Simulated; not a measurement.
AuCu3-type BaHg3

The computed numbers are results of PBE, scalar-relativistic (no spin polarisation) in a plane-wave PAW code at 420 eV, Γ-centred 8×8×8 mesh, 0.05 eV Gaussian smearing; PAW files: the program's generated set soft_2.

```yaml
crystal:
  lattice:
    - [5.06288, 0.00000, 0.00000]
    - [0.00000, 5.06288, 0.00000]
    - [0.00000, 0.00000, 5.06288]
  atoms:
    - { symbol: Ba, position: [0.00000, 0.00000, 0.00000] }
    - { symbol: Hg, position: [0.00000, 0.50000, 0.50000] }
    - { symbol: Hg, position: [0.50000, 0.50000, 0.00000] }
    - { symbol: Hg, position: [0.50000, 0.00000, 0.50000] }
```

The structure was built from a prototype; whether the compound forms in it isn't claimed.

The cell is relaxed to zero pressure at this level.

The cell has space group Pm-3m (read at 0.01 Å). In it the stress is 0.01, 0.01, 0.01, 0.00, 0.00, 0.00 GPa and the largest force component 0.000 eV/Å. Each change below starts from this cell, without further relaxation. Stress is in GPa, positive in compression, in the order xx, yy, zz, yz, xz, xy; energies are counted from the cell above and are free energies with the smearing's entropy, which match forces and stress in a metal.

Task: One atom was moved along a Cartesian axis, and these forces appeared. Which atom, and about how far?
```tsv
atom	Fx (eV/Å)	Fy	Fz
Ba1	0.058	0.000	0.000
Hg2	0.011	0.000	0.000
Hg3	0.000	0.000	0.000
Hg4	-0.069	0.000	0.000
```

Result: Atom 4 (Hg) is moved by 0.05 Å along x; the energy changes by 1.7 meV per cell.

Task: What happens when atom 1 (Ba) is moved by 0.05 Å along y?

Result: The energy changes by 2.7 meV per cell, and the force on it along the shift is -0.107 eV/Å (−F/u = 2.14 eV/Å²). Stress: 0.02, 0.03, 0.02, 0.00, 0.00, 0.00.
| atom | Fx (eV/Å) | Fy | Fz |
| --- | --- | --- | --- |
| Ba1 | 0.000 | -0.107 | 0.000 |
| Hg2 | 0.000 | 0.058 | 0.000 |
| Hg3 | 0.000 | 0.058 | 0.000 |
| Hg4 | 0.000 | -0.008 | 0.000 |
In a harmonic crystal the energy would rise by −½F·u = ½ × 2.14 × 0.05² eV = 2.7 meV, which matches.

Task: What stress follows from an engineering strain of -1 % in xz, atoms carried along?

Result: 0.01, 0.01, 0.01, 0.00, 0.08, 0.00 GPa; the energy changes by 0.3 meV per cell. 
The change of the stress over the strain gives a clamped-atom stiffness of about 7.9 GPa for this component.

Task: What stress follows from an engineering strain of -2 % in xz, atoms carried along?

Result: 0.02, 0.01, 0.02, 0.00, 0.17, 0.00 GPa; the energy changes by 1.3 meV per cell.
The change of the stress over the strain gives a clamped-atom stiffness of about 8.6 GPa for this component.
In a harmonic crystal the energy would rise by V(½Cε² − σ₀ε), with σ₀ the stress of the unstrained cell, = 1.4 meV, close to the run's value; the rest is anharmonic or numerical.

Task: All atoms and the cell are disturbed at random:
```xyz
4
Lattice="5.0282 0.0404 0.0129 0.0404 5.1062 0.0054 0.0129 0.0054 4.9821" Properties=species:S:1:pos:R:3 pbc="T T T"
Ba   -0.0989   -0.0923   -0.0605
Hg    0.2091    2.5680    2.4536
Hg    2.5539    2.7329    0.1690
Hg    2.4174   -0.0565    2.4384
```
Give the energy change, the stress and the forces.

Result: 76.7 meV per cell; stress 0.92, 0.51, 0.84, 0.09, -0.20, 0.23 GPa.
| atom | Fx (eV/Å) | Fy | Fz |
| --- | --- | --- | --- |
| Ba1 | 0.080 | 0.423 | -0.022 |
| Hg2 | -0.068 | -0.164 | 0.037 |
| Hg3 | -0.074 | -0.359 | -0.081 |
| Hg4 | 0.062 | 0.101 | 0.066 |

Task: All atoms and the cell are disturbed at random:
```xyz
4
Lattice="5.1130 0.0352 0.0142 0.0352 5.1603 -0.0063 0.0142 -0.0063 5.0617" Properties=species:S:1:pos:R:3 pbc="T T T"
Ba   -0.0251    0.0384    0.0645
Hg    0.0091    2.6037    2.5193
Hg    2.5989    2.5261   -0.0502
Hg    2.5794    0.0210    2.5360
```
Give the energy change, the stress and the forces.

Result: 23.4 meV per cell; stress -0.51, -0.74, -0.32, 0.01, -0.06, -0.14 GPa.
| atom | Fx (eV/Å) | Fy | Fz |
| --- | --- | --- | --- |
| Ba1 | 0.106 | -0.118 | -0.130 |
| Hg2 | 0.013 | 0.008 | 0.064 |
| Hg3 | -0.066 | 0.124 | 0.004 |
| Hg4 | -0.053 | -0.015 | 0.063 |

Scalar-relativistic only: spin–orbit splittings of the heavy atoms' levels are missing.

Timing: 7 timed runs behind this (PBE single point; inputs of 4 atoms) needed 14 to 65 s of wall time each (median 31 s), on 2 threads of Arm Neoverse V2. Launch command: `dft run input.yaml --threads 2 --pin off --max-ram 2662MiB --backend cpu --events-out ev --progress --plain --runs-dir out`. The hosts were shared, and the program was a development build.
